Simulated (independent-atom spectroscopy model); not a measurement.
**SbAs: photoelectron survey**

Material: SbAs, density 6.442 g/cm³ (from a cell in the Crystallography Open Database). Simulated without chemical shifts from Dirac-Slater cross sections, dipole angular factors and TPP-2M paths; analyser transmission is flat. The TPP-2M gap parameter is set to 0, which shortens the paths if the solid is an insulator. Listed are full shells bound by more than 14 eV, with kinetic energy above 150 eV and area above 1 % of the strongest (a doublet is listed only if both partners pass the cuts on binding and kinetic energy, and then whole if its stronger partner passes 1 %); Auger lines and the 2s levels of N, O and F are left out, and shallow levels are bands in real solids.

Input settings:

```yaml
task: "xps"
elements: ["Sb", "As"]
counts: [1, 1]
density: 6.442   # g/cm^3
photon_energy: 1486.7   # eV
source_analyser_angle: 60   # deg
valence_electrons: 10
tpp_gap_parameter: 0.0   # eV
```

Conditions: photon energy 1486.7 eV, 60° between source and analyser.

| binding energy (eV) | assignment | relative intensity |
| --- | --- | --- |
| 32.1 | Sb 4d5/2 | 15.9 |
| 33.3 | Sb 4d3/2 | 11.1 |
| 41.7 | As 3d | 15.2 |
| 95.6 | Sb 4p | 24.4 |
| 141.2 | As 3p3/2 | 22.1 |
| 146.2 | As 3p1/2 | 11.4 |
| 153.2 | Sb 4s | 7.1 |
| 204.7 | As 3s | 10.8 |
| 528.2 | Sb 3d5/2 | 100.0 |
| 537.5 | Sb 3d3/2 | 68.7 |
| 766.4 | Sb 3p3/2 | 50.8 |
| 812.7 | Sb 3p1/2 | 23.4 |
| 940.0 | Sb 3s | 14.8 |
